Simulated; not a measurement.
**How far is this Bi₃F from the hull?**

The calculation used DFT PBE, scalar-relativistic, plane waves, PAW. All cells share a 420 eV cutoff and Γ-centred k meshes spaced at most about 0.3 Å⁻¹ (about 0.25 or finer for metals, 2π included). No spin polarisation.

Formation energies are uncorrected and refer to the elements' standard structures at the same level (F₂ as a molecule).

These are static total energies at zero pressure. These runs have no spin–orbit coupling, which can matter for Bi.

The competitors are the elements and 2 reference phases of this chemical system (from databases or known types: BiF3, BiF5), relaxed at the same level; other known phases may be missing.

The candidate was reached from: ZnFe3 type (Cmmm).

```cif
data_structure
_symmetry_space_group_name_H-M 'Cmmm'
_symmetry_Int_Tables_number 65
_cell_length_a 3.4549
_cell_length_b 6.0009
_cell_length_c 10.1385
_cell_angle_alpha 90.000
_cell_angle_beta 90.000
_cell_angle_gamma 90.000
_cell_volume 210.20
loop_
_atom_site_label
_atom_site_type_symbol
_atom_site_symmetry_multiplicity
_atom_site_Wyckoff_symbol
_atom_site_fract_x
_atom_site_fract_y
_atom_site_fract_z
_atom_site_occupancy
Bi1 Bi 4 l 0.50000 0.00000 0.79523 1
Bi2 Bi 2 d 0.00000 0.00000 0.50000 1
F1 F 2 a 0.00000 0.00000 0.00000 1
```

The lowest competing mixture at this composition:

```
phase    space group   source  share of atoms  ΔE_f (eV/atom)
   Bi              -  element          0.6667         -0.0015
 BiF3  Pnma (No. 62)      COD          0.3333          -2.420
```

The lowest database cell of Bi (-0.0015) lies slightly below the reference, hence the non-zero entry.

Problem. What are the hull's energy here, the candidate's formation energy and its margin?

Solution. The hull lies at -0.808 eV/atom, the weighted sum of the last column. The candidate has -0.513 eV/atom, which is 0.30 eV/atom above it (0.29 eV/atom from unrounded values). The candidate matches no cell in the subsets of the Crystallography Open Database and the Materials Project at hand. A phase this far over the hull is unlikely to be made.
